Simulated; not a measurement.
CsCl (rock salt, space group No. 225) at seven volumes, DFT-r²SCAN with PAW potentials, scaled uniformly. One row is withheld.

| V (Å³/atom) | P (GPa) | gap on the k-mesh (eV) |
|---|---|---|
| 39.126 | 1.72 | 5.71 |
| 40.416 | ? | ? |
| 41.706 | 0.47 | 5.57 |
| 42.996 | 0.00 | 5.49 |
| 44.286 | -0.39 | 5.41 |
| 45.576 | -0.71 | 5.33 |
| 46.866 | -0.98 | 5.25 |

Question: Fit the shown pressures and predict the withheld one.

Answer: P = (3/2)B₀(x^(7/2) − x^(5/2))[1 + (3/4)(B′ − 4)(x − 1)] with x = (V₀/V)^(2/3). Least squares on the six rows gives V₀ = 42.997 Å³/atom, B₀ = 14.2 GPa, B′ = 5.24. At V = 40.416, x = 1.0421 and P = 1.03 GPa. The run itself gave 1.04 GPa.

Question: Do the same for the gap.

Answer: A parabola in y = ln(V/V₀) gives E_g = 5.49 + (-2.6)y + (-3)y² eV; at y = -0.0619 that is 5.64 eV. The run gave 5.64 eV.

Space group Fm-3m (rock salt). The workflow started from a Materials Project entry (that database holds measured and hypothetical structures alike); the Crystallography Open Database files this formula in space group No. 225, but the cells were not matched. It is not the phase usual at ambient conditions (space group No. 221). Symmetry was held in the r²SCAN relaxation; whether a distortion lowers the energy is not shown. Scalar-relativistic: spin–orbit coupling is off unless named, which matters more the heavier the elements.

Potentials: the later of the program's two PAW sets.
